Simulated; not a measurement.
GaN (wurtzite, space group No. 186) at seven volumes, DFT-LDA with PAW potentials, shape and atoms relaxed at each. One row is withheld.

```json
[
 {"V (Å³/atom)": "10.057", "P (GPa)": "23.44", "gap on the k-mesh (eV)": "2.76"},
 {"V (Å³/atom)": "10.388", "P (GPa)": "14.34", "gap on the k-mesh (eV)": "2.54"},
 {"V (Å³/atom)": "10.720", "P (GPa)": "6.59", "gap on the k-mesh (eV)": "2.33"},
 {"V (Å³/atom)": "11.051", "P (GPa)": "0.00", "gap on the k-mesh (eV)": "2.13"},
 {"V (Å³/atom)": "11.383", "P (GPa)": "-5.62", "gap on the k-mesh (eV)": "1.93"},
 {"V (Å³/atom)": "11.714", "P (GPa)": "-10.39", "gap on the k-mesh (eV)": "1.74"},
 {"V (Å³/atom)": "12.046", "P (GPa)": "?", "gap on the k-mesh (eV)": "?"}
]
```

Q: Fit the shown pressures and predict the withheld one.

A: P = (3/2)B₀(x^(7/2) − x^(5/2))[1 + (3/4)(B′ − 4)(x − 1)] with x = (V₀/V)^(2/3). Least squares on the six rows gives V₀ = 11.051 Å³/atom, B₀ = 202 GPa, B′ = 4.35. At V = 12.046, x = 0.9441 and P = -14.44 GPa. The run itself gave -14.44 GPa.

Q: Do the same for the gap.

A: A parabola in y = ln(V/V₀) gives E_g = 2.13 + (-6.7)y + (0)y² eV; at y = 0.0862 that is 1.55 eV. The run gave 1.55 eV.

Space group P6_3mc (wurtzite). Symmetry was held in the LDA relaxation; phonons on a q-mesh show no instability. Spin–orbit coupling is left out wherever it is not named.

Potentials: the later of the program's two PAW sets.
